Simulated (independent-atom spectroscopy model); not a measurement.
Simulated ion backscattering from a thin film (Rutherford cross sections with L'Ecuyer screening, mean atomic weights, no energy loss or resonances); ideal resolution, and atoms about as light as the ion give no peak. Conditions: 2 MeV ⁴He ions, scattering angle 170°.

Q: Which composition gives this spectrum?

```tsv
energy (keV)	relative intensity
1741	28.5
1810	100.0
```

In this model the signal per atom, relative to the largest, is 0.570 for the peak at 1741, 1.00 for the peak at 1810.

A. Tb₃In₅
B. Tb₃In
C. Tb₂In
D. TbIn₃

A: C. Assignments: 1741 In, 1810 Tb. Intensity over signal per atom gives In 28.5/0.570 ≈ 50, Tb 100.0/1.00 ≈ 100, in the ratio 1 : 2.
